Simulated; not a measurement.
SnO2:
Space group P4₂/mnm (No. 136); a = 4.7553 Å, b = 4.7553 Å, c = 3.1884 Å, α = 90.00°, β = 90.00°, γ = 90.00°

```csv
atom,site,symmetry,x,y,z
Sn,2a,m.mm,0.0000,0.0000,0.0000
O,4f,m.2m,0.3061,0.3061,0.0000
```

Relaxed at zero pressure with HSE06 (plane waves, PAW).

Q: The volume is raised by 3 % and shape and atoms relax at that volume. What pressure results, and how do the axes share the change?

A: -5.6 GPa; a 1.2 %, b 1.2 %, c 0.5 %; the energy rises by 6 meV/atom.

Q: The gap sampled on the k-mesh is 2.93 eV before. And after?

A: 2.61 eV.

Q: Give the new structure.

A: 
Space group P4₂/mnm (No. 136); a = b = 4.8147 Å, c = 3.2036 Å, α = β = γ = 90.00°

```
atom  site  symmetry       x       y       z
----  ----  --------  ------  ------  ------
Sn      2a      m.mm  0.0000  0.0000  0.0000
O       4f      m.2m  0.3069  0.3069  0.0000
```

The phase is kept; no other phase was compared at this pressure.

Space group P4_2/mnm (rutile). The cell was relaxed with HSE06 under the symmetry of its start. Spin–orbit coupling is left out wherever it is not named.

Potentials: the later of the program's two PAW sets.
